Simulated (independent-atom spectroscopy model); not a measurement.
# X-ray reflectivity of MoS₂ / Al₂O₃

Model calculation of the specular X-ray reflectivity by Parratt recursion with Névot-Croce roughness and Henke factors; no beam divergence or background; θ is the grazing angle of incidence, not 2θ. Photon energy 6930.3 eV; layers from the top.

| layer | density (g/cm³) | thickness (nm) | roughness of its top (nm) |
| --- | --- | --- | --- |
| MoS₂ | 5.01 | 47.7 | 0.11 |
| Al₂O₃ | 3.95 | substrate | 0.97 |

```
θ (°)  log₁₀ R
 0.07    -0.01
 0.09    -0.01
 0.11    -0.02
 0.13    -0.02
 0.15    -0.03
 0.17    -0.03
 0.19    -0.04
 0.21    -0.04
 0.23    -0.05
 0.25    -0.05
 0.27    -0.06
 0.29    -0.08
 0.31    -0.09
 0.33    -0.12
 0.35    -0.18
 0.37    -0.38
 0.39    -0.65
 0.41    -0.85
 0.43    -1.09
 0.45    -1.10
 0.47    -1.27
 0.49    -1.49
 0.51    -1.48
 0.53    -1.52
 0.55    -1.70
 0.57    -1.86
 0.59    -1.83
 0.61    -1.83
 0.63    -1.98
 0.65    -2.14
 0.67    -2.14
 0.69    -2.11
 0.71    -2.18
 0.73    -2.34
 0.75    -2.42
 0.77    -2.38
 0.79    -2.37
 0.81    -2.47
 0.83    -2.61
 0.85    -2.65
 0.87    -2.61
 0.89    -2.61
 0.91    -2.71
 0.93    -2.83
 0.95    -2.85
 0.97    -2.81
 0.99    -2.82
 1.01    -2.91
 1.03    -3.01
 1.05    -3.04
```

The reflectivity stays below one half from 0.37° on. Away from its ends the grid shows 5 minima deeper than 0.02 in log₁₀ R, and log₁₀ R is -3.0 at 1.05°.
